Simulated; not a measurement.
Input:

Input:
```yaml
crystal:
  lattice:
    - [2.9108715199, 0.0, 0.0]
    - [-1.4554357599, 2.5208886834, 0.0]
    - [0.0, 0.0, 42.0]
  periodic: [true, true, false]
  atoms:
    - { symbol: H, position: [0.3333333333, 0.6666666667, 0.4081966568] }
    - { symbol: O, position: [0.3333333333, 0.6666666667, 0.4312223024] }
    - { symbol: Mo, position: [0.6666666667, 0.3333333333, 0.4654141117] }
    - { symbol: N, position: [0.0, 0.0, 0.5] }
    - { symbol: Mo, position: [0.3333333333, 0.6666666667, 0.5345858883] }
    - { symbol: O, position: [0.6666666667, 0.3333333333, 0.5687776976] }
    - { symbol: H, position: [0.6666666667, 0.3333333333, 0.5918033432] }
kpoints:
  mp_grid: { grid: [24, 24, 1] }
hamiltonian:
  xc: r2scan
  dispersion: d4
  pseudopotentials: { kind: paw }
scf:
  occupations: { method: gaussian, width: 0.05 }
relax:
  f_tol: 0.005
  max_steps: 150
output:
  eigenvalues: true
  stress: true
  write_potential: true
  volumetric_format: []
```

Output (shortened):

```
WARN output.stress: scf.convergence.dr2_threshold = 2.5e-8 eV (the default of a walk held to its f_tol) is looser than the 7e-10 eV advised for a printed …
Relaxation: its limit of steps is 150 (relax.max_steps)
Pseudopotentials: kind: paw
Pseudopotential: H, paw, valence charge 1
Pseudopotential: O, paw, valence charge 6
Pseudopotential: Mo, paw, valence charge 14
Pseudopotential: N, paw, valence charge 5
Functional definition: r2SCAN
Crystal: 7 atoms, lattice volume = 308.195 Å³
Basis set: ecut = 500 eV, 7833 PW (Γ), exchange–correlation on 96×96×1280 points (64 copies of the dense FFT grid, shifted against one another)
Bands: 31, of which v1, the nominal top of the filled ones, is band 24 counted from 1 (23 counted from 0)
Symmetry: 12 space group operations
Space group: P-3m1 (ITA 164), of the structure as read, at distance tolerance 6.8e-5 Å
k-points: 61 of 576
PAW frozen core: O, regenerated for the run's functional
PAW frozen core: Mo, regenerated for the run's functional
PAW frozen core: N, regenerated for the run's functional
Initial wavefunctions: pseudopotential atomic-orbital guess
Eigensolver: davidson
Functional: x = r2scan, c = r2scan; τ floored in thin density (d = 2e-4 eV/Å³)
all-band conjugate gradients solve this SCF's bands
SCF 1 converged in 10 iterations: F = -11489.079373 eV  dr2 = 7.05e-8
relax step   1: F+E_penalty+E_count = -11489.07937266 eV  Δ(F+E_penalty+E_count) = +0.000e0 eV  max|allowed force component| = 4.683e-1 eV/Å  Δτ_max = 0.0000 Å  (10 SCF iters, dr2 threshold 6.25e-7 eV, accepted)
density extrapolation: transplant  |δρ|_rms = 3.940e-2 e/Å³  SAD shift = 7.474e-2 e/Å³
Crystal: 7 atoms, lattice volume = 308.195 Å³
Initial density: handed on by an earlier stage of this run
Initial wavefunctions: those handed on with the density
SCF 2 converged in 7 iterations: F = -11489.121881 eV  dr2 = 1.09e-5
relax step   2: F+E_penalty+E_count = -11489.12188147 eV  Δ(F+E_penalty+E_count) = -4.251e-2 eV  max|allowed force component| = 2.345e-1 eV/Å  Δτ_max = 0.0970 Å  (7 SCF iters, dr2 threshold 1.37e-5 eV, accepted)
density extrapolation: transplant  |δρ|_rms = 3.924e-2 e/Å³  SAD shift = 1.775e-2 e/Å³
Crystal: 7 atoms, lattice volume = 308.195 Å³
SCF 3 converged in 6 iterations: F = -11489.127341 eV  dr2 = 1.82e-6
relax step   3: F+E_penalty+E_count = -11489.12734125 eV  Δ(F+E_penalty+E_count) = -5.460e-3 eV  max|allowed force component| = 4.847e-2 eV/Å  Δτ_max = 0.0212 Å  (6 SCF iters, dr2 threshold 3.44e-6 eV, accepted)
density extrapolation: transplant  |δρ|_rms = 3.927e-2 e/Å³  SAD shift = 9.751e-4 e/Å³
Crystal: 7 atoms, lattice volume = 308.195 Å³
SCF 4 converged in 6 iterations: F = -11489.127410 eV  dr2 = 6.05e-8
relax step   4: F+E_penalty+E_count = -11489.12741018 eV  Δ(F+E_penalty+E_count) = -6.893e-5 eV  max|allowed force component| = 1.586e-2 eV/Å  Δτ_max = 0.0012 Å  (6 SCF iters, dr2 threshold 1.47e-7 eV, accepted)
density extrapolation: transplant  |δρ|_rms = 3.927e-2 e/Å³  SAD shift = 1.885e-4 e/Å³
Crystal: 7 atoms, lattice volume = 308.195 Å³
SCF 5 converged in 6 iterations: F = -11489.127415 eV  dr2 = 3.85e-9
relax step   5: F+E_penalty+E_count = -11489.12741488 eV  Δ(F+E_penalty+E_count) = -4.706e-6 eV  max|allowed force component| = 4.180e-4 eV/Å  Δτ_max = 0.0003 Å  (6 SCF iters, accepted)
Crystal: 7 atoms, lattice volume = 308.195 Å³
SCF 6 converged in 2 iterations: F = -11489.127415 eV  dr2 = 2.65e-9
WARN: The output density's exchange-correlation potential varies sharply where the density is thin …
SCF converged after 2 iterations
Free energy (F): -11489.127415 eV
Harris-Foulkes:  -11489.127415 eV  (|F-HF|=2.86e-10)
Internal energy: -11489.124275 eV  (E = F + TS)
E sigma→0 (E₀):  -11489.125845 eV
Entropy (-TS):   -0.003139 eV (-0.448 meV/atom)
Fermi energy:    -2.048556 eV
--- Per-component energies (eV) ---
  E_band       = -1073.107105
  E_kinetic    = 1392.397624
  E_local      = -225962.181019  (includes V_loc(G=0)·N_el)
  E_nonlocal   = 430.239889
  E_hartree    = 112113.481365
  E_xc         = -578.587227
  E_vxc        = -829.124300  (∫ρ·V_xc dr)
  E_paw        = -6885.225169  (= ΣΔE_a)
  E_vpaw       = -384.780665  (= ΣTr[D̂ρ^β])
  E_aug_tail   = 0.001251  (compensation charges beyond the density's cutoff)
  E_vtau       = 53.352912  (kinetic-family band-sum trace: ∫τ·v_τ [+ j·A + Jᵃ·Aᵃ] dr)
  E_ewald      = 108001.809207
  E_disp       = -0.524342  (pairwise vdW)
  E_core_change = -0.535854  (= ΣΔE_core)
  E_smearing   = -0.003139  (= −TS)
  E_closure    = 0.000000  (closes the sum)
  Σ components = -11489.127415   (vs F -11489.127415, Δ=0.00e0)
--- Forces (eV/Å), atoms counted from 1 ---
  atom   1  H      0.00000000     0.00000000     0.00021969
  atom   2  O      0.00000000     0.00000000    -0.00037176
  atom   3  Mo     0.00000000     0.00000000     0.00006832
  atom   4  N      0.00000000     0.00000000     0.00000000
  atom   5  Mo     0.00000000     0.00000000    -0.00006832
  atom   6  O      0.00000000     0.00000000     0.00037176
  atom   7  H      0.00000000     0.00000000    -0.00021969
  max |Σ_I F_I| component: 2.30e-17 eV/Å
--- 2D stress c σ (N/m, compression-positive) ---
      -12.669431       0.000000       0.000000
        0.000000     -12.669431       0.000000
        0.000000       0.000000       0.000000
  P = ½ c Tr σ = -12.6694 N/m
  The stress holds the Pulay correction. Without it, at fixed plane waves: P = -12.7805 N/m
  The stress includes an estimate of the error left by incomplete SCF convergence (largest component 0.0005 N/m …
--- Band table (eV; the first three rows and the last of 61) ---
  k-point 0: bands = ["-66.1505", "-66.1296", "-39.7761", "-39.5361", "-39.0294", "-39.0294", "-39.0194", "-39.0194", "-25.7595", "-25.7324", "-19.3811", "-13.3147", "-12.9199", "-8.9095", "-8.2311", "-8.2311", "-7.8017", "-7.8017", "-5.8497", "-5.8497", …
  k-point 1: bands = ["-66.1484", "-66.1276", "-39.7720", "-39.5340", "-39.0454", "-39.0352", "-39.0333", "-39.0223", "-25.7506", "-25.7247", "-19.3674", "-13.2934", "-12.9205", "-8.9448", "-8.2463", "-8.2217", "-7.8078", "-7.8034", "-6.0175", "-5.8872", …
  k-point 2: bands = ["-66.1422", "-66.1219", "-39.7598", "-39.5279", "-39.0922", "-39.0812", "-39.0448", "-39.0311", "-25.7249", "-25.7021", "-19.3273", "-13.2334", "-12.9215", "-9.0432", "-8.2910", "-8.1971", "-7.8279", "-7.8098", "-6.3767", "-5.9869", …
  k-point 60: bands = ["-66.0045", "-66.0045", "-39.6737", "-39.6613", "-39.6613", "-39.6033", "-39.4270", "-39.4270", "-25.2234", "-25.2234", "-18.4509", "-12.6292", "-12.6292", "-9.8309", "-9.6999", "-9.4616", "-9.4616", "-8.4247", "-8.3923", "-8.3923", …
  ° read free of the cell's end (the report's vacuum.weakly_bound_levels)
  band table: 31 of 31 bands, residual norms ≤ 1.0e-3 eV
--- Relaxed structure (5 steps of the walk, 5 accepted, 0 SCFs on fresh bases) ---
  F+E_penalty+E_count = -11489.12741488 eV   max|allowed force component| = 4.180e-4 eV/Å
  cell:  # Å, volume = 308.1953 Å³
    - [2.9108715199080715, -2.8867425614666374e-11, 0.0]
    - [-1.4554357599290357, 2.5208886834074438, 0.0]
    - [0.0, 0.0, 42.0]
  atoms:
    - { symbol: H, position: [0.3333333333333333, 0.6666666666666666, 0.40998631963953897] }
    - { symbol: O, position: [0.3333333333333333, 0.6666666666666666, 0.4330470231968387] }
    - { symbol: Mo, position: [0.6666666666666666, 0.33333333333333337, 0.4663776184367957] }
    - { symbol: N, position: [0.0, 0.0, 0.5] }
    - { symbol: Mo, position: [0.3333333333333333, 0.6666666666666666, 0.5336223815632044] }
    - { symbol: O, position: [0.6666666666666666, 0.33333333333333337, 0.5669529768031613] }
    - { symbol: H, position: [0.6666666666666666, 0.33333333333333337, 0.5900136803604612] }
```

Cost: roughly 6 core-minutes on shared cores.

This run is a variant of the relaxed cell: strain +4 % along x, +4 % along y, atoms relaxed.

The layer was typed in or built on a layer type; whether it exists free-standing was not checked. The strained cell keeps its size and symmetry.

Potentials: the later of the program's two PAW sets.

The program is a plane-wave DFT code.
